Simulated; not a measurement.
One crystal and one scan (scan of one atom of the cell) at two levels, r2SCAN (plane waves to 500 eV, PAW, scalar-relativistic) and PBE (plane waves to 420 eV, PAW, scalar-relativistic), each from its own relaxed cell, both on a 14×14×14 k mesh. The cell shown is that of r2SCAN.

Starting cell, TiAl3 (D022 type, space group I4/mmm):

```
CELL_PARAMETERS angstrom
     -1.91209     1.91209     4.28030
      1.91209    -1.91209     4.28030
      1.91209     1.91209    -4.28030
ATOMIC_POSITIONS crystal
  Al 0.50000 0.50000 0.00000
  Al 0.75000 0.25000 0.50000
  Al 0.25000 0.75000 0.50000
  Ti 0.00000 0.00000 0.00000
```

In each cell atom 2 (Al, nearest neighbour Al at 2.704 Å; its periodic images, 3.8 Å or more away, move with it) moves by s·(0.577, 0.577, 0.577) (along Cartesian [111]), the rest being held.

Energies are smeared free energies. TiAl3 is run without spin polarisation. TiAl3 was relaxed with its symmetry unable to fall. With partly filled bands, energies and forces of such displacements shift with the k mesh and the smearing. Percentages come from the unrounded values. Both scans cover s from -0.270 to 0.270 Å.

Results of r2SCAN:

| Item | Result |
|---|---|
| Lattice constant a (Å) | 3.824 |
| Lattice constant c (Å) | 8.561 |
| Relaxed volume (Å³/atom) | 15.65 |
| Energy at s = 0.270 Å (meV/cell) | 281 |
| Force along the line at s = -0.270 Å (eV/Å) | 2.161 |
| Force constant k = d²E/ds² at s = 0 (finite differences) (eV/Å²) | 7.39 |
| Symmetry of the curve | even: the same for both signs |
| Shape of the curve | a single well with its minimum at or next to zero displacement |

Problem. Estimate the PBE values.

Solution. 
| quantity | PBE | r2SCAN − PBE |
|---|---|---|
| Lattice constant a (Å) | 3.846 | -0.022 (-0.6 %) |
| Lattice constant c (Å) | 8.620 | -0.059 (-0.7 %) |
| Relaxed volume (Å³/atom) | 15.94 | -0.29 (-1.8 %) |
| Energy at s = 0.270 Å (meV/cell) | 251 | +30 (+12 %) |
| Force along the line at s = -0.270 Å (eV/Å) | 1.936 | +0.225 (+12 %) |
| Force constant k = d²E/ds² at s = 0 (finite differences) (eV/Å²) | 6.59 | +0.80 (+12 %) |

r2SCAN gives the higher value for: energy at s = 0.270 Å; force along the line at s = -0.270 Å; force constant k = d²E/ds² at s = 0. r2SCAN gives the lower value for: lattice constant a; lattice constant c; relaxed volume. Both give the same symmetry of the curve: even: the same for both signs.

(For displaced atoms, the force is minus the slope of the energy, and its curvature is a force constant, which sets phonon frequencies.)
